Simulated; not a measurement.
## Profile along the N–Zr line in ZrN (rock salt)

ZrN (rock salt)

```
CELL_PARAMETERS angstrom
      0.00000     2.29309     2.29309
      2.29309     0.00000     2.29309
      2.29309     2.29309     0.00000
ATOMIC_POSITIONS crystal
  N  0.00000 0.00000 0.00000
  Zr 0.50000 0.50000 0.50000
```

Fields along a shortest N–Zr line of a {110} plane (2.29 Å), from N to Zr, interpolated on the slice's grid (step about 0.1 Å). Level of theory: r2SCAN (plane waves to 500 eV, PAW, scalar-relativistic). k mesh 17×17×17. Near the nuclei the fields are pseudised (PAW); where an atom keeps semicore shells as valence, they peak there. ZrN is run without spin polarisation. ZrN was relaxed with its symmetry unable to fall.

```csv
distance from N (Å),valence electron density (e/Å³),electron localisation function
0.00,3.43,x
0.11,3.50,x
0.23,3.51,x
0.34,3.20,x
0.46,2.55,x
0.57,1.81,0.80
0.69,1.22,0.80
0.80,0.84,0.74
0.92,0.60,0.54
1.03,0.47,0.29
1.15,0.45,0.15
1.26,0.56,0.18
1.37,0.87,0.39
1.49,1.47,0.63
1.60,2.33,0.77
1.72,3.28,0.79
1.83,3.96,x
1.95,4.05,x
2.06,3.57,x
2.18,2.89,x
2.29,2.57,x
```

x: too close to a nucleus for the ELF to mean much.

Density on the N–Zr line (2.29 Å) at its density minimum, 1.1 Å from N: 0.45 e/Å³. ELF at that point: 0.2.
